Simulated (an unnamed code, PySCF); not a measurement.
### Question
A design asks for atomisation energy 280 to 400 kcal/mol (CCSD(T)/CBS(cc-pVTZ,cc-pVQZ) + [CCSDT(Q) - CCSD(T)]/cc-pVDZ + core + X2C, the unnamed code); dipole moment 0.27 to 0.36 D (ωB97X/def2-TZVPD, PySCF). Which of the computed substances qualify?

### Answer
This is not unique; one that fits is 

```json
[
 {"substance": "CF3 (SMILES F[C](F)F, multiplicity 2)", "atomisation energy": "345.7 kcal/mol", "dipole moment": "0.31 D", "conditions": "electronic, to ground-state atoms. No spin-orbit coupling, geometry B3LYP-D3(BJ)/def2-TZVP; dipole moment: gas phase, geometry r2SCAN-D4/def2-TZVP"}
]
```

Stability and synthesis are not judged here.
